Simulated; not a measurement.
## CuAu-type RaCd

Method: PBE, scalar-relativistic; no spin polarisation; PAW, 600 eV, 8×8×8 k-mesh, Gaussian smearing of 0.05 eV; PAW files: the program's generated set soft_2.

```cif
data_structure
_symmetry_space_group_name_H-M 'P4/mmm'
_symmetry_Int_Tables_number 123
_cell_length_a 4.3663
_cell_length_b 4.3663
_cell_length_c 4.4276
_cell_angle_alpha 90.000
_cell_angle_beta 90.000
_cell_angle_gamma 90.000
_cell_volume 84.41
loop_
_atom_site_label
_atom_site_type_symbol
_atom_site_symmetry_multiplicity
_atom_site_Wyckoff_symbol
_atom_site_fract_x
_atom_site_fract_y
_atom_site_fract_z
_atom_site_occupancy
Ra1 Ra 1 a 0.00000 0.00000 0.00000 1
Cd1 Cd 1 d 0.50000 0.50000 0.50000 1
```

This is a trial structure made by placing the elements on a prototype's sites, so it needn't be the stable form.

The cell above was scaled in volume, and shape and atoms were relaxed at each volume within its symmetry. Energies are counted from the cell above.

The cell is relaxed to zero pressure at this level.

```tsv
V (Å³/atom)	ΔE (meV/atom)	P from the stress (GPa)
39.883	7.54	1.08
40.516	3.97	0.76
41.360	1.02	0.37
42.205	0.00	0.02
43.049	0.82	-0.31
43.893	3.32	-0.61
45.159	9.74	-0.99
46.425	18.84	-1.31
```

Q: Do the energies and the pressures agree? Compare −ΔE/ΔV between neighbouring points (1 meV/Å³ = 0.1602 GPa) with the mean of their pressures.

A: 
```json
{"interval (Å³/atom)": "39.88 to 40.52", "−ΔE/ΔV (GPa)": "0.9", "mean P (GPa)": "0.9"}
{"interval (Å³/atom)": "40.52 to 41.36", "−ΔE/ΔV (GPa)": "0.6", "mean P (GPa)": "0.6"}
{"interval (Å³/atom)": "41.36 to 42.20", "−ΔE/ΔV (GPa)": "0.2", "mean P (GPa)": "0.2"}
{"interval (Å³/atom)": "42.20 to 43.05", "−ΔE/ΔV (GPa)": "-0.2", "mean P (GPa)": "-0.1"}
{"interval (Å³/atom)": "43.05 to 43.89", "−ΔE/ΔV (GPa)": "-0.5", "mean P (GPa)": "-0.5"}
{"interval (Å³/atom)": "43.89 to 45.16", "−ΔE/ΔV (GPa)": "-0.8", "mean P (GPa)": "-0.8"}
{"interval (Å³/atom)": "45.16 to 46.43", "−ΔE/ΔV (GPa)": "-1.2", "mean P (GPa)": "-1.1"}
```
They differ by 0.02 GPa at most.

Q: What do the two routes give for V0, B0 and B0′?

A: A third-order Birch–Murnaghan fit of the energies: V0 = 42.22 Å³/atom, B0 = 17.0 GPa, B0′ = 4.2. A polynomial of P in ln V, with B = −dP/d ln V at P = 0: V0 = 42.24 Å³/atom, B0 = 17.0 GPa, B0′ = 3.8. B0′ isn't converged to its last digit.

B0·V0 = 17.0 GPa × 42.22 Å³ = 4.47 eV/atom sets the scale: near the minimum ΔE ≈ ½ B0 V0 x², with x = V/V0 − 1, and a pressure of 0.17 GPa squeezes the volume by about 1 %. At the ends of the curve: x = −5.5 % predicts 6.8 meV/atom and the run gives 7.5; x = +10.0 % predicts 22.2 meV/atom and the run gives 18.8. Compression costs more and expansion less than the parabola says, since the crystal stiffens as it shrinks; B0′ measures that.

Spin–orbit coupling, which matters for such heavy elements, is left out. The run is a metal.

Wall-clock times with 2 atoms in the input, where recorded: PBE fixed-volume relaxation (7 runs), 60 to 68 s each; PBE single point, 97 s. They ran on 2 threads (processor not recorded). Launch command: `dft run input.yaml --threads 2 --pin off --max-ram 2662MiB --backend cpu --events-out ev --progress --plain --runs-dir out`. Each time covers all that its run computed. The program was a development build.
